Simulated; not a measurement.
A starting guess for WC:

```yaml
crystal:
  lattice:
    - [4.31920, 0.00000, 0.00000]
    - [0.00000, 4.31920, 0.00000]
    - [0.00000, 0.00000, 4.31920]
  atoms:
    - { symbol: W, position: [0.00000, 0.50000, 0.50000] }
    - { symbol: W, position: [0.50000, 0.00000, 0.50000] }
    - { symbol: W, position: [0.50000, 0.50000, 0.00000] }
    - { symbol: C, position: [0.50000, 0.00000, 0.00000] }
    - { symbol: C, position: [0.00000, 0.50000, 0.00000] }
    - { symbol: C, position: [0.00000, 0.00000, 0.50000] }
```

### Question
What pressure does the unnamed program at the r²SCAN level (PAW) find here?

### Answer
-21.4 GPa.

### Question
Cell and atoms are relaxed under the start's symmetry. What changes?

### Answer
The volume shrinks by 7.8 % and the energy changes by -75 meV/atom; space group Pm-3m. Structure at the end of this first relaxation, on a coarse k-mesh:
```yaml
crystal:
  lattice:
    - [4.20343, 0.00000, 0.00000]
    - [0.00000, 4.20343, 0.00000]
    - [0.00000, 0.00000, 4.20343]
  atoms:
    - { symbol: W, position: [0.00000, 0.50000, 0.50000] }
    - { symbol: W, position: [0.50000, 0.00000, 0.50000] }
    - { symbol: W, position: [0.50000, 0.50000, 0.00000] }
    - { symbol: C, position: [0.50000, 0.00000, 0.00000] }
    - { symbol: C, position: [0.00000, 0.50000, 0.00000] }
    - { symbol: C, position: [0.00000, 0.00000, 0.50000] }
```

The start of the workflow was typed in or built on a structure type; neither database checked (COD, Materials Project) lists it. It is not the phase usual at ambient conditions (space group No. 187). Symmetry was held in the r²SCAN relaxation; whether a distortion lowers the energy is not shown. The run is not spin-polarised. Its formation energy is positive at this level, so the cell may be metastable or incomplete. Scalar-relativistic: spin–orbit coupling is off unless named, which matters more the heavier the elements.

Potentials: the earlier of the program's two PAW sets. The files were generated under PBE; for other functionals the program regenerates the frozen cores, and for LDA and PBEsol the local potential too.
